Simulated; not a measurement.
Here is the system:

La$_{3}$In:
Space group Pm-3m (No. 221); a = b = c = 5.0774 Å, α = β = γ = 90.00°

| atom | site | symmetry | x | y | z |
|---|---|---|---|---|---|
| La | 3c | 4/mm.m | 0.0000 | 0.5000 | 0.5000 |
| In | 1a | m-3m | 0.0000 | 0.0000 | 0.0000 |

This is the PBE-relaxed structure.

Problem. All from the unnamed program at the PBE level (PAW), unless another level is named. Estimate the density of states at the Fermi level.

Solution. 1.9 states/eV per atom (mean over ±0.08 eV).

Problem. And the formation energy from the elements (no fitted shifts)?

Solution. -301 meV/atom.

The workflow started from an entry of the Crystallography Open Database (COD). Whether it is the stable phase at ambient conditions was not checked. The PBE relaxation kept the symmetry of its start; whether a distortion lowers the energy is not shown. The references are the lowest solids computed at this level, not always the standard phases. Spin–orbit coupling is left out wherever it is not named.

Potentials: the later of the program's two PAW sets.
